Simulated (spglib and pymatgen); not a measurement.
```
CELL_PARAMETERS angstrom
      4.04840     0.00000     0.00000
      0.00000     4.04840     0.00000
      0.00000     0.00000     4.04840
ATOMIC_POSITIONS crystal
  Ba 0.50000 0.50000 0.50000
  Mo 0.00000 0.00000 0.00000
  O  0.00000 0.50000 0.00000
  O  0.50000 0.00000 0.00000
  O  0.00000 0.00000 0.50000
```

Problem. Give it as an XYZ file.

Solution. 
```xyz
5
Lattice="4.0484 0.0000 0.0000 0.0000 4.0484 0.0000 0.0000 0.0000 4.0484" Properties=species:S:1:pos:R:3 pbc="T T T"
Ba     2.0242     2.0242     2.0242
Mo     0.0000     0.0000     0.0000
O      0.0000     2.0242     0.0000
O      2.0242     0.0000     0.0000
O      0.0000     0.0000     2.0242
```

The structure is the DFT-relaxed one (GGA, GGA+U or r2SCAN) of Materials Project entry mp-19322. Worked out with spglib and pymatgen to 0.01 Å.
